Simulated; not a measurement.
Task: Monolayer W2CS2 (M2XT2 MXene (mixed sites)-type, P3m1 in the vacuum cell, 5 atoms) is relaxed with r²SCAN+D4 in a plane-wave PAW code. What in-plane lattice and thickness result?

Result: a = 3.080 Å; 5.83 Å between the outermost nuclei.

Electronic character: metallic. Work function: 5.17 from the upper, 4.77 eV from the lower vacuum level. Step of the vacuum level across the layer: 0.39 eV. Gap with spin–orbit coupling: none.

The layer was typed in or built on a layer type; whether it exists free-standing was not checked. The r²SCAN+D4 relaxation kept the symmetry of its start; its stability against distortions is not shown here. No spin polarisation was allowed. Scalar-relativistic: spin–orbit coupling is off unless named, which matters more the heavier the elements.

Potentials: the later of the program's two PAW sets.
